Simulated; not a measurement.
NiAs2O4:
```yaml
crystal:
  lattice:
    - [8.24017, 0.00000, 0.00000]
    - [0.00000, 8.24017, 0.00000]
    - [0.00000, 0.00000, 5.62938]
  atoms:
    - { symbol: Ni, position: [0.50000, 0.00000, 0.25000] }
    - { symbol: Ni, position: [0.50000, 0.00000, 0.75000] }
    - { symbol: Ni, position: [0.00000, 0.50000, 0.75000] }
    - { symbol: Ni, position: [0.00000, 0.50000, 0.25000] }
    - { symbol: As, position: [0.17069, 0.18415, 0.00000] }
    - { symbol: As, position: [0.82931, 0.81585, 0.00000] }
    - { symbol: As, position: [0.81585, 0.17069, 0.50000] }
    - { symbol: As, position: [0.18415, 0.82931, 0.50000] }
    - { symbol: As, position: [0.67069, 0.31585, 0.00000] }
    - { symbol: As, position: [0.32931, 0.68415, 0.00000] }
    - { symbol: As, position: [0.31585, 0.32931, 0.50000] }
    - { symbol: As, position: [0.68415, 0.67069, 0.50000] }
    - { symbol: O, position: [0.31842, 0.18158, 0.25000] }
    - { symbol: O, position: [0.68158, 0.81842, 0.75000] }
    - { symbol: O, position: [0.81842, 0.31842, 0.75000] }
    - { symbol: O, position: [0.18158, 0.68158, 0.25000] }
    - { symbol: O, position: [0.68158, 0.81842, 0.25000] }
    - { symbol: O, position: [0.31842, 0.18158, 0.75000] }
    - { symbol: O, position: [0.18158, 0.68158, 0.75000] }
    - { symbol: O, position: [0.81842, 0.31842, 0.25000] }
    - { symbol: O, position: [0.63699, 0.10797, 0.00000] }
    - { symbol: O, position: [0.36301, 0.89203, 0.00000] }
    - { symbol: O, position: [0.89203, 0.63699, 0.50000] }
    - { symbol: O, position: [0.10797, 0.36301, 0.50000] }
    - { symbol: O, position: [0.13699, 0.39203, 0.00000] }
    - { symbol: O, position: [0.86301, 0.60797, 0.00000] }
    - { symbol: O, position: [0.39203, 0.86301, 0.50000] }
    - { symbol: O, position: [0.60797, 0.13699, 0.50000] }
```
The run is spin-polarised; directions of the spins, atom by atom: ↑ ↑ ↑ ↑ 0 0 0 0 0 0 0 0 0 0 0 0 0 0 0 0 0 0 0 0 0 0 0 0.

Relaxed with r²SCAN. Special points in fractions of this cell's reciprocal vectors: Γ (0.000, 0.000, 0.000); X (0.000, 0.500, 0.000); M (0.500, 0.500, 0.000); Z (0.000, 0.000, 0.500); R (0.000, 0.500, 0.500); A (0.500, 0.500, 0.500).

Task: List the band energies nearest the valence-band maximum at these points for DFT-r²SCAN with PAW potentials.

Result: In eV from the valence-band maximum; about four levels below and three above (degenerate sets whole), none deeper than 8.9 eV; points with the same levels are listed once.

```
k                            below                above
---  -----------------------------  -------------------
Γ ↑  -0.47 -0.47 -0.41 -0.11 -0.11  2.75 3.08 3.29 3.29
X ↑        -0.46 -0.46 -0.11 -0.11  3.09 3.09 3.45 3.45
M ↑        -0.40 -0.40 -0.11 -0.11  3.34 3.34 3.42 3.42
Z ↑        -0.57 -0.57 -0.52 -0.52  3.75 3.75 3.95 3.95
R ↑        -0.32 -0.32 -0.31 -0.31  3.64 3.64 3.94 3.94
A ↑        -0.59 -0.59 -0.59 -0.59  3.92 3.92 3.92 3.92
Γ ↓   -0.39 -0.39 -0.17 -0.16 0.00       2.07 2.48 2.80
X ↓        -0.16 -0.16 -0.09 -0.09  2.56 2.56 2.83 2.83
M ↓        -0.17 -0.17 -0.01 -0.01  2.62 2.62 2.77 2.77
Z ↓        -0.31 -0.31 -0.26 -0.26  2.81 2.81 2.81 2.81
R ↓        -0.39 -0.39 -0.29 -0.29  2.57 2.57 2.63 2.63
A ↓        -0.38 -0.38 -0.38 -0.38  2.87 2.87 2.87 2.87
```

Space group P4_2/mbc. The workflow started from a Materials Project entry (that database holds measured and hypothetical structures alike); the Crystallography Open Database files this formula in space group No. 135, but the cells were not matched. Whether it is the stable phase at ambient conditions was not checked. The cell was relaxed with r²SCAN under the symmetry of its start; whether a distortion lowers the energy is not shown. Spin order of the final state: ferromagnetic. This is not the lowest state: of 3 collinear orders compared on coarse meshes, an antiferromagnetic one (Ni spins parallel along c, antiparallel between neighbouring chains) came out lower in energy, and its levels differ from those listed here. No Hubbard U is applied. Scalar-relativistic: spin–orbit coupling is off unless named, which matters more the heavier the elements.

Potentials: the later of the program's two PAW sets.
